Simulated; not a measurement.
How much do the gradients of Ba₆LiNb₂IrCl₂O₁₂ depend on the method?

Cell: a computed structure from the Materials Project (it need not be an observed phase), taken as it stands.

```cif
data_Ba6LiNb2IrCl2O12
_symmetry_space_group_name_H-M 'Cm'
_symmetry_Int_Tables_number 8
_cell_length_a 10.8807
_cell_length_b 5.8459
_cell_length_c 15.2538
_cell_angle_alpha 90.000
_cell_angle_beta 92.972
_cell_angle_gamma 90.000
loop_
_atom_site_label
_atom_site_type_symbol
_atom_site_symmetry_multiplicity
_atom_site_Wyckoff_symbol
_atom_site_fract_x
_atom_site_fract_y
_atom_site_fract_z
Ba1 Ba 2 a 0.6729 0.0000 0.3688
Ba2 Ba 2 a 0.6700 0.0000 0.7874
Ba3 Ba 2 a 0.3187 0.0000 0.6375
Ba4 Ba 2 a 0.3590 0.0000 0.9194
Ba5 Ba 2 a 0.7013 0.0000 0.0393
Ba6 Ba 2 a 0.2943 0.0000 0.2162
Li Li 2 a 0.5342 0.0000 0.1707
Nb8 Nb 2 a 0.0020 0.0000 0.8146
Nb9 Nb 2 a 0.9865 0.0000 0.1846
Ir Ir 2 a 0.0023 0.0000 0.0026
Cl11 Cl 2 a 0.3260 0.0000 0.4247
Cl12 Cl 2 a 0.6690 0.0000 0.5794
O13 O 4 b 0.5748 0.2658 0.9161
O14 O 4 b 0.4178 0.2512 0.7574
O15 O 4 b 0.5751 0.2541 0.2482
O17 O 2 a 0.1552 0.0000 0.7576
O18 O 4 b 0.4308 0.7463 0.0898
O19 O 2 a 0.8330 0.0000 0.2399
O21 O 2 a 0.1506 0.0000 0.0892
O24 O 2 a 0.8494 0.0000 0.9104
```

One atom of each set is listed; the run and its k-mesh use a cell of 24 atoms with edges of 6.18, 6.18, 15.25 Å.

First run. Computed with an electronic-structure code: DFT, PBE, plane waves and PAW, scalar-relativistic, 420 eV cutoff, Γ-centred 5×5×2 k-points, Fermi–Dirac smearing 0.02 eV.

```json
{"site": "Ba1", "V_zz (10²¹ V/m²)": "-15.93", "η": "0.32"}
{"site": "Ba2", "V_zz (10²¹ V/m²)": "-1.31", "η": "0.77"}
{"site": "Ba3", "V_zz (10²¹ V/m²)": "-15.34", "η": "0.23"}
{"site": "Ba4", "V_zz (10²¹ V/m²)": "-5.12", "η": "0.42"}
{"site": "Ba5", "V_zz (10²¹ V/m²)": "11.30", "η": "0.43"}
{"site": "Ba6", "V_zz (10²¹ V/m²)": "6.83", "η": "0.93"}
{"site": "Li", "V_zz (10²¹ V/m²)": "0.67", "η": "0.07"}
{"site": "Nb8", "V_zz (10²¹ V/m²)": "5.92", "η": "0.09"}
{"site": "Nb9", "V_zz (10²¹ V/m²)": "6.19", "η": "0.18"}
{"site": "Ir", "V_zz (10²¹ V/m²)": "12.72", "η": "0.88"}
{"site": "Cl11", "V_zz (10²¹ V/m²)": "-0.71", "η": "0.03"}
{"site": "Cl12", "V_zz (10²¹ V/m²)": "-0.76", "η": "0.54"}
{"site": "O17", "V_zz (10²¹ V/m²)": "1.50", "η": "0.85"}
{"site": "O24", "V_zz (10²¹ V/m²)": "6.90", "η": "0.43"}
```

Second run. The same atoms and settings, except that the functional is r2SCAN and the cutoff is 500 eV.

Q: Given the first result, estimate the second.

A: 

| site | V_zz | η | change of V_zz |
| --- | --- | --- | --- |
| Ba1 | -16.64 | 0.32 | -0.71 |
| Ba2 | -1.71 | 0.57 | -0.40 |
| Ba3 | -15.96 | 0.23 | -0.62 |
| Ba4 | -5.43 | 0.39 | -0.31 |
| Ba5 | 11.36 | 0.45 | +0.06 |
| Ba6 | -7.02 | 0.94 | – |
| Li | 0.67 | 0.07 | 0.00 |
| Nb8 | 5.96 | 0.09 | +0.04 |
| Nb9 | 6.57 | 0.20 | +0.38 |
| Ir | -11.59 | 0.88 | – |
| Cl11 | -0.52 | 0.72 | +0.19 |
| Cl12 | -0.37 | 0.39 | +0.39 |
| O17 | 1.33 | 0.91 | -0.17 |
| O24 | 6.86 | 0.44 | -0.04 |

The largest change of V_zz along a kept axis is on Ba1, from -15.93 to -16.64. The whole tensor moves most on Ir, by 2.24 along its most changed direction. In per cent, |V_zz| changes by +1 to +30 on Ba, +1 on Li, +1 to +6 on Nb, -52 to -26 on Cl, -11 to -1 on O (all sites that start above 0.5, bar those whose gradient vanishes or changes sign or whose main axis turns by over 40°). Where |V_zz| stays above 0.1 and the axes keep their order, η moves most on Cl11, from 0.03 to 0.72. On Cl12 V_xx and V_yy change places (or their axes turn by over 50°), so the two values of η hide a larger change. On Ir, Ba6 the largest principal value lies along another axis in the second run, so the two V_zz can't be compared directly. The table leaves out 6 of the 20 sites, with |V_zz| up to 8.56; their tensors move by 0.21 at most along any direction. The statements above cover all sites.

Spin–orbit coupling is left out, which by the program's warning shifts gradients at and beside heavy atoms such as Ir by some per cent, and by up to a factor of two. With these PAW files V_zz is typically within 2 to 3 % of all-electron values, but misses above 10 % occur on Li.
For the first run: The largest force is 0.6 eV/Å, so the atoms aren't at the calculated equilibrium and relaxing them would move these values.
For the second run: The largest force is 0.9 eV/Å, so the atoms aren't at the calculated equilibrium and relaxing them would move these values.

Of two timed runs behind this (inputs of 24 atoms), the shorter needed 4.2 min of wall time and the longer 7.6 min, on 2 threads of Arm Neoverse N1. Launch command: `dft run input.yaml --threads 2 --pin off --max-ram 5120MiB --backend cpu --events-out ev --progress --plain --runs-dir out`. The hosts were shared, and the program was a development build.
